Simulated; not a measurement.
Ce:
```
Ce
1.0
   -1.64026     1.64093     2.31738
    1.64026    -1.64093     2.31738
    1.64026     1.64093    -2.31738
Ce
1
Direct
  0.50000   0.00000   0.50000
```

Relaxed with r²SCAN+D4. Special points in fractions of this cell's reciprocal vectors: Γ (0.000, 0.000, 0.000); X (0.500, 0.500, -0.500); F2 (0.375, 0.625, -0.375); Σ0 (-0.375, 0.375, 0.375); Y0 (0.375, -0.375, 0.375); U0 (0.625, 0.375, -0.375); R (0.000, 0.500, 0.000); W (0.250, 0.250, 0.250); S (0.500, 0.000, 0.000); T (0.000, 0.000, 0.500).

Task: List the band energies nearest the Fermi level at these points for plane-wave PAW r²SCAN+D4.

Result: In eV from the Fermi level; about four levels below and three above (degenerate sets whole), none deeper than 8.9 eV; points with the same levels are listed once.

| k | below | above |
|---|---|---|
| Γ | -2.75 -0.41 | 0.41 0.41 0.42 |
| X | -3.40 -2.73 | 0.72 0.78 0.83 0.83 |
| F2 | -2.53 -0.60 | 0.62 0.68 0.73 |
| Y0 | -2.53 -0.61 | 0.62 0.68 0.73 |
| R | -2.33 -0.23 | 0.64 0.64 0.77 |
| W | -1.51 | 0.01 0.01 0.37 |
| T | -3.40 -2.72 | 0.73 0.78 0.83 0.83 |

Space group Fm-3m (fcc (Cu type)). The r²SCAN+D4 relaxation kept the symmetry of its start. No spin polarisation was allowed. The volume lies over 15 % below that of the usual cell of this phase: another minimum, or an error of the functional. The 4f shell is in the valence. No Hubbard U is applied. The pairwise dispersion correction was not fitted to metals. Point labels and valley counts follow the cell and symmetry of the run, lower than the named group. Scalar-relativistic: spin–orbit coupling is off unless named, which matters more the heavier the elements.

Potentials: the later of the program's two PAW sets.
